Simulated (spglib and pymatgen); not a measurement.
CeN: one structure

A powder of CeN is cubic.

Simulated powder pattern, Cu Kα, λ = 1.54184 Å (kinematic, ideal powder, no thermal factors, no anomalous dispersion; the 18 strongest lines at most, above 1 %, up to 2θ = 90°):

```
2θ (°)  I/Imax (%)
------  ----------
30.43          100
35.28           76
50.75           52
60.33           45
63.31           17
74.60          8.1
82.66           19
85.30           23
```

Task: Assign Miller indices and find the cell.

Result: With 1/d² = (h² + k² + l²)/a², the values of sin²θ stand in the ratios 3 : 4 : 8 : 11 : 12 : 16 : 19 : 20. Centring F, a = 5.089 Å, b = 5.089 Å, c = 5.089 Å, α = 90.00°, β = 90.00°, γ = 90.00°. Lines: 30.43° (111), 35.28° (200), 50.75° (220), 60.33° (311), 63.31° (222), 74.60° (400), 82.66° (331), 85.30° (420). The structure behind the pattern has space group Fm-3m (No. 225); the lines alone need not fix it.

Coordinates from mp-2493 of the Materials Project (computed, not measured). Analysis: spglib and pymatgen, 0.01 Å.
